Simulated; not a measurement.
BaLiF$_{3}$ (cubic perovskite, Pm-3m) under volume change, DFT-r²SCAN with PAW potentials, scaled uniformly.

| V (Å³/atom) | E − E(relaxed) (meV/atom) | P (GPa) | gap on the k-mesh (eV) |
|---|---|---|---|
| 11.488 | (withheld) | (withheld) | (withheld) |
| 11.867 | 12.8 | 5.73 | 7.50 |
| 12.246 | 3.0 | 2.62 | 7.45 |
| 12.624 | 0.0 | 0.00 | 7.40 |
| 13.003 | 2.7 | -2.21 | 7.34 |
| 13.382 | (withheld) | (withheld) | (withheld) |
| 13.761 | 21.7 | -5.63 | 7.23 |

**Question.** Fill in the missing entries.

**Answer.** 
- 13.382, E − E(relaxed) (meV/atom): 10.2
- 13.382, P (GPa): -4.07
- 13.382, gap on the k-mesh (eV): 7.29
- 11.488, E − E(relaxed) (meV/atom): 30.6
- 11.488, P (GPa): 9.42
- 11.488, gap on the k-mesh (eV): 7.55

**Question.** What does a third-order Birch–Murnaghan fit give for V₀, B₀ and B′?

**Answer.** V₀ = 12.62 Å³/atom, B₀ = 80.0 GPa, B′ = 4.7.

**Question.** How does the gap respond to pressure near equilibrium?

**Answer.** dE_g/d ln V ≈ -1.8 eV, so dE_g/dP = −(dE_g/d ln V)/B₀ ≈ 22 meV/GPa (for the gap sampled on this mesh).

The workflow started from a Materials Project entry (that database holds measured and hypothetical structures alike); the Crystallography Open Database copy checked does not list it. Whether it is the stable phase at ambient conditions was not checked. The r²SCAN relaxation kept the symmetry of its start; whether a distortion lowers the energy is not shown. Spin–orbit coupling is left out wherever it is not named.

Potentials: the later of the program's two PAW sets.
